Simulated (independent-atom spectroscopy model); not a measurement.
Calculated thin-foil intensities (RBEB ionisation, xraylib yields and rates) for an ideal detector. Only a fixed set of main lines is modelled (Kα, Kβ; from Sc Lℓ, Lη, Lα, Lβ1-4,6,15, Lγ1-3; from Gd Mα and Mβ, which are rough), and Siegbahn partners within 80 eV are merged at their weighted mean. Lines under 0.5 % are left out. Conditions: 80 keV beam, spectrum up to 20 keV.

Problem. Every element of the compound shows at least one peak. Which elements are present, and in what ratio?

```
energy (keV)  relative intensity
       3.188                 3.8
       3.437                 1.2
       3.604               100.0
       3.844                43.5
       3.915                16.6
       3.980                0.78
       4.101                12.6
       4.349                 5.6
       4.453                 2.2
       4.600                 3.4
       4.633                 2.3
       4.929                0.68
       5.031                56.7
       5.146                0.67
       5.228                56.8
       5.489                24.7
       5.497                 3.7
       5.593                 5.6
       5.660                0.51
       5.722                24.6
       5.723                 3.7
       5.829                 5.5
       5.851                 9.3
       5.893                0.52
       6.090                 9.3
       6.327                 4.2
       6.604                 4.2
       6.610                 2.2
       6.894                 2.2
```

In this model the signal per atom, relative to the largest, is 1.00 for the peak at 3.604, 0.851 for the peak at 5.031, 0.852 for the peak at 5.228.

Solution. Pr₂Nd₂Sb₃. Assignments: 3.188 Sb Lℓ, 3.437 Sb Lη, 3.604 Sb Lα1,2, 3.844 Sb Lβ1, 3.915 Sb Lβ3,4, 3.980 Sb Lβ6, 4.101 Sb Lβ2,15, 4.349 Sb Lγ1, 4.453 Pr Lℓ, 4.600 Sb Lγ2,3, 4.633 Nd Lℓ, 4.929 Pr Lη, 5.031 Pr Lα1,2, 5.146 Nd Lη, 5.228 Nd Lα1,2, 5.489 Pr Lβ1, 5.497 Pr Lβ4, 5.593 Pr Lβ3, 5.660 Pr Lβ6, 5.722 Nd Lβ1, 5.723 Nd Lβ4, 5.829 Nd Lβ3, 5.851 Pr Lβ2,15, 5.893 Nd Lβ6, 6.090 Nd Lβ2,15, 6.327 Pr Lγ1, 6.604 Nd Lγ1, 6.610 Pr Lγ2,3, 6.894 Nd Lγ2,3. Intensity over signal per atom gives Sb 100.0/1.00 ≈ 100, Pr 56.7/0.851 ≈ 67, Nd 56.8/0.852 ≈ 67, in the ratio 3 : 2 : 2.
